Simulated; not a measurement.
The relaxed structure here is a generated cell of Be: the first start was made by placing the elements on the sites of a structure type, and the end was not matched to a known phase here, so it may be hypothetical. Known forms of Be include space group No. 194.

A relaxed structure of Be. Method: r2SCAN (plane waves to 500 eV, PAW, scalar-relativistic).

```xyz
1
Lattice="0.0000 1.5798 1.5798 1.5798 0.0000 1.5798 1.5798 1.5798 0.0000" Properties=species:S:1:pos:R:3 pbc="T T T"
Be     0.0000     0.0000     0.0000
```

Task: Determine the symmetry and give the standard cell with its independent sites.

Result: Space group Fm-3m (No. 225); a = 3.160 Å, b = 3.160 Å, c = 3.160 Å, α = 90.00°, β = 90.00°, γ = 90.00°

```tsv
atom	site	symmetry	x	y	z
Be	4a	m-3m	0.0000	0.0000	0.0000
```

This is the fcc (Cu type).

Task: Give the shortest distances between elements (the closest pairs, up to four, under 3.6 Å).

Result: Be–Be 2.23 Å.

* **Volume per atom**: 7.89 Å³
* **Density**: 1.90 g/cm³
* **Band gap**: zero (metallic)
* **Density of states at the Fermi level**: about 0.13 states/eV/atom (0.05 eV Fermi–Dirac broadening, 25×25×25 k-mesh)

No spin polarisation in the result.

The run could not lose the symmetry of its start, so the end can be a saddle point.

It was reached from a disturbed copy of a P6/mmm (No. 191) cell, against which it lies -0.11 eV/atom.
